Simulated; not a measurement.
Data:

YbZn:
```yaml
crystal:
  lattice:
    - [3.54404, 0.00000, 0.00000]
    - [0.00000, 3.54404, 0.00000]
    - [0.00000, 0.00000, 3.54404]
  atoms:
    - { symbol: Zn, position: [0.50000, 0.50000, 0.50000] }
    - { symbol: Yb, position: [0.00000, 0.00000, 0.00000] }
```

This is the r²SCAN-relaxed structure.

Q: All from r²SCAN (plane waves, PAW), unless another level is named. Give the formation energy from the elements (no fitted shifts).

A: -0.36 eV/atom.

Q: And the density of states at the Fermi level?

A: 0.81 states/eV per atom (mean over ±0.08 eV).

Q: What about the gap with spin–orbit coupling?

A: none (metallic).

Space group Pm-3m (CsCl type). The workflow started from an entry of the Crystallography Open Database (COD). Its standing as an ambient phase is unchecked. Symmetry was held in the r²SCAN relaxation; whether a distortion lowers the energy is not shown. The workflow began spin-polarised and lost its moments. This fits nearly divalent Yb, whose 4f shell is almost full (13.8 electrons) here. The 4f shell is in the valence. No Hubbard U is applied. The references are the lowest solids computed at this level, not always the standard phases. Spin–orbit coupling is left out wherever it is not named.

Potentials: the later of the program's two PAW sets.
